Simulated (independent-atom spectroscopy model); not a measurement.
Peak areas are calculated for a homogeneous solid (computed cross sections, dipole angular factors, TPP-2M paths, tabulated binding energies of the elements, no chemical shifts). The TPP-2M gap parameter is set to 0, which shortens the paths if the solid is an insulator. Listed are full shells bound by more than 14 eV, with kinetic energy above 150 eV and area above 1 % of the strongest (a doublet is listed only if both partners pass the cuts on binding and kinetic energy, and then whole if its stronger partner passes 1 %); Auger lines and the 2s levels of N, O and F are left out, and shallow levels are bands in real solids. Conditions: photon energy 1486.7 eV, 90° between source and analyser; density 9.391 g/cm³.

Question: Which composition gives this spectrum?

```
binding energy (eV)  relative intensity
               18.1                14.1
               20.7                 9.8
               25.4                 1.5
               44.3                 1.2
               83.3                11.9
              106.4                 4.7
              136.9               100.0
              141.7                78.3
              147.0                 5.0
              346.2                 8.1
              349.7                 4.2
              412.2                89.7
              434.3                58.4
              438.4                 6.8
              643.5                37.7
              761.9                11.2
              891.8                10.0
```

In this model the signal per atom, relative to the largest, is 1.00 for the peak at 136.9, 0.244 for the peak at 346.2.

A. CaPb
B. Ca₃Pb
C. Ca₂Pb
D. CaPb₃

Answer: D. Assignments: 18.1 Pb 5d5/2, 20.7 Pb 5d3/2, 25.4 Ca 3p, 44.3 Ca 3s, 83.3 Pb 5p3/2, 106.4 Pb 5p1/2, 136.9 Pb 4f7/2, 141.7 Pb 4f5/2, 147.0 Pb 5s, 346.2 Ca 2p3/2, 349.7 Ca 2p1/2, 412.2 Pb 4d5/2, 434.3 Pb 4d3/2, 438.4 Ca 2s, 643.5 Pb 4p3/2, 761.9 Pb 4p1/2, 891.8 Pb 4s. Intensity over signal per atom gives Pb 100.0/1.00 ≈ 100, Ca 8.1/0.244 ≈ 33, in the ratio 3 : 1.
